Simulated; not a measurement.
A plane-wave DFT run (scalar-relativistic PAW potentials unless the input names others): input and command.

```yaml
crystal:
  lattice:
    - [0.0, 4.0890930624, 4.0890930624]
    - [4.0890930624, 0.0, 4.0890930624]
    - [4.0890930624, 4.0890930624, 0.0]
  atoms:
    - { symbol: Na, position: [0.25, 0.25, 0.25] }
    - { symbol: Na, position: [0.75, 0.75, 0.75] }
    - { symbol: Na, position: [0.5, 0.5, 0.5] }
    - { symbol: Ca, position: [0.0, 0.0, 0.0] }
basis:
  ecutwfc: 500
kpoints:
  mp_grid: { grid: [10, 10, 10] }
hamiltonian:
  xc: r2scan
scf:
  occupations: { method: gaussian, width: 0.1 }
  max_iter: 60
output:
  forces: true
  eigenvalues: true
  stress: true
accuracy: [1, 2]
```

```bash
dft run input.yaml --threads 1 --pin off --max-ram 1331MiB --backend cpu --events-out ev --progress --plain --runs-dir out
```

What will the program do with this input?

The program refuses it, because of a value of the wrong type (accuracy: not typed → [1, 2]). Without that key it is accepted.

Abridged log:
```
Error: YAML parse error: error: line 24 column 11: expected string scalar
  --> <input>:24:11
   |
22 |   eigenvalues: true
23 |   stress: true
24 | accuracy: [1, 2]
   |           ^ expected string scalar
```